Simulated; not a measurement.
# K3Sr: what symmetry allows forces and stress to be

```
CELL_PARAMETERS angstrom
-2.79874 2.88366 6.70417
2.88366 -2.79874 6.70417
3.17954 3.17954 -6.66482
ATOMIC_POSITIONS crystal
K 0.74912 0.25088 0.50000
K 0.22327 0.77673 0.50000
K 0.51704 0.48296 0.00000
Sr 0.01057 0.98943 0.00000
```

Theory: DFT PBEsol, scalar-relativistic, plane waves, PAW.

Cutoff 420 eV; k points 8×8×8 on the computed 4-atom cell (Γ-centred); Gaussian smearing, width 0.10 eV; no spin polarisation.

This distorted cell has space group C2, with 2 operations.

Without a calculation: in which directions can each atom feel a force?

A force must be left unchanged by every operation that keeps its atom in place, so it lies in the space that those operations leave fixed. Atoms that the group maps onto each other feel forces of one size.
```json
{"atom": "K1", "site symmetry": "2", "operations at the site": "2", "equivalent to atom": "1", "allowed force (Cartesian)": "along (0.71, -0.71, 0.00)"}
{"atom": "K2", "site symmetry": "2", "operations at the site": "2", "equivalent to atom": "2", "allowed force (Cartesian)": "along (0.71, -0.71, 0.00)"}
{"atom": "K3", "site symmetry": "2", "operations at the site": "2", "equivalent to atom": "3", "allowed force (Cartesian)": "along (0.71, -0.71, 0.00)"}
{"atom": "Sr4", "site symmetry": "2", "operations at the site": "2", "equivalent to atom": "4", "allowed force (Cartesian)": "along (0.71, -0.71, 0.00)"}
```

That leaves 4 independent force components of 12, tied by 1 condition that the forces sum to zero, so 3 remain. A relaxation in this cell that keeps the symmetry moves the atoms in these directions alone.

And the stress tensor?

It must be invariant under the point group, which leaves 4 independent components: xx = yy, yz = xz.

Do the computed values obey this?

Yes. Forces (eV/Å):
```
K1   0.085 -0.085  0.000
K2  -0.152  0.152  0.000
K3   0.074 -0.074  0.000
Sr4 -0.007  0.007  0.000
```

Stress (GPa, compression positive, xx yy zz yz xz xy): 0.58 0.58 0.27 -0.09 -0.09 -0.81. The program imposes the same operations on density, forces and stress, so this confirms the analysis and is no independent test of the calculation.

Timing: the PBEsol single point behind this (4 atoms in its input) needed 74 s on one thread (processor not recorded). Command: `dft run input.yaml --threads 1 --pin off --max-ram 1331MiB --backend cpu --events-out ev --progress --plain --runs-dir out`. The program was a development build.
